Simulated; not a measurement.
This BaLiF3 structure is the end of a relaxation. The cell was found from a structure generator's guess, not taken from experiment.

Computed with an electronic-structure code, DFT PBE, scalar-relativistic, plane waves, PAW. Cutoff 420 eV, Γ-centred mesh, Gaussian smearing, no spin polarisation.

```
Ba Li F
1.0
     4.03573    0.00000    0.00000
     0.00000    4.03573    0.00000
     0.00000    0.00000    4.03573
Ba Li F
1 1 3
Cartesian
  0.0000 0.0000 0.0000
  2.0179 2.0179 2.0179
  0.0000 2.0179 2.0179
  2.0179 0.0000 2.0179
  2.0179 2.0179 0.0000
```

Formation energies are uncorrected and refer to the elements' standard structures at the same level (F₂ as a molecule).

(1) Find its symmetry and describe it.

(2) What is its formation energy per atom?

(3) Is it a metal?

Results:

(1) Pm-3m (No. 221), the cubic perovskite type. Conventional cell: a = 4.036 Å. Ba has 12 F at 2.85 Å and 8 Li at 3.50 Å; Li has 6 F at 2.02 Å and 8 Ba at 3.50 Å; F is surrounded by 2 Li at 2.02 Å, 4 Ba at 2.85 Å and 8 F at 2.85 Å.

(2) −3.489 eV/atom. A negative formation energy is needed for stability but isn't enough: competing phases decide.

(3) No, the gap on the 6×6×6 mesh is 6.67 eV.

The last run used a 6×6×6 mesh for its 5-atom cell and Gaussian smearing of 0.02 eV. Kohn–Sham gaps at this level usually fall short of measured ones. This cell was reached by moving the atoms of another relaxed cell at random and relaxing again, last within the group found; it had no such test of its own.

Wall-clock times with 5 atoms in the input, where recorded: PBE single point, 1.2 s; PBE cell relaxation, 5.9 s. They ran on one thread of Arm Neoverse V2. Launch command: `dft run input.yaml --threads 1 --pin off --max-ram 2048MiB --backend cpu --events-out ev --progress --plain --runs-dir out`. This isn't a like-for-like benchmark. The hosts were shared with other jobs. The program was a development build.
